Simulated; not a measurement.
hypothetical Ga (space group Fmmm)

```
CELL_PARAMETERS angstrom
      0.00000     2.51581     5.18369
      1.39369     0.00000     5.18369
      1.39369     2.51581     0.00000
ATOMIC_POSITIONS crystal
  Ga 0.87110 0.87110 0.12890
  Ga 0.12890 0.12890 0.87110
```

The volume is varied about the relaxed value V₀ at fixed cell shape. The atoms relax within the cell's symmetry.

All values below come from PBE-D3(BJ) (plane waves to 420 eV, PAW, scalar-relativistic). k mesh 19×19×19 (Γ-centred), Fermi-Dirac smearing 0.05 eV. Energies are smeared free energies. Stress and pressure are positive under compression. With the shape held, the modulus is that of even scaling; a crystal free to change shape is softer. Ga was placed on the black-P prototype; in this space group it isn't among the measured cells at hand, so it is a hypothetical phase, unless it forms under other conditions. Ga was relaxed with its symmetry unable to fall. The relaxation of Ga began in Cmce and ended in this group. ΔE is measured from the relaxed starting cell. The last digit holds for this mesh only.

```json
[
 {"V (Å³/atom)": "17.085", "ΔE (meV/atom)": "12.7"},
 {"V (Å³/atom)": "17.303", "ΔE (meV/atom)": "7.9"},
 {"V (Å³/atom)": "17.521", "ΔE (meV/atom)": "4.3"},
 {"V (Å³/atom)": "17.739", "ΔE (meV/atom)": "1.9"},
 {"V (Å³/atom)": "17.957", "ΔE (meV/atom)": "0.5"},
 {"V (Å³/atom)": "18.175", "ΔE (meV/atom)": "0.0"},
 {"V (Å³/atom)": "18.393", "ΔE (meV/atom)": "0.5"},
 {"V (Å³/atom)": "18.612", "ΔE (meV/atom)": "1.7"},
 {"V (Å³/atom)": "18.830", "ΔE (meV/atom)": "3.8"},
 {"V (Å³/atom)": "19.048", "ΔE (meV/atom)": "withheld"},
 {"V (Å³/atom)": "19.266", "ΔE (meV/atom)": "10.1"}
]
```

Problem. Fit a third-order Birch-Murnaghan form (E₀, V₀, B₀, B₀′ free) to the given rows and predict ΔE at V = 19.048.

Solution. Least squares on the 10 given rows: ΔE = E₀ + (9V₀B₀/16)·y²·[2 + (B₀′ − 4)y], y = (V₀/V)^(2/3) − 1, with V₀ = 18.174 Å³/atom, B₀ = 55.15 GPa (160.2 GPa = 1 eV/Å³; the term in eV is multiplied by 1000), B₀′ = 4.88, E₀ = 0.01 meV/atom; root-mean-square residual 0.03 meV/atom. At 19.048 the fit gives 6.6 meV/atom; the calculation gives 6.6 meV/atom, the same to the digits shown. For the pressure the fit gives -2.3 GPa against the computed -2.3 GPa.

(Under strain, the slope of the energy per volume gives the stress and its curvature an elastic modulus.)
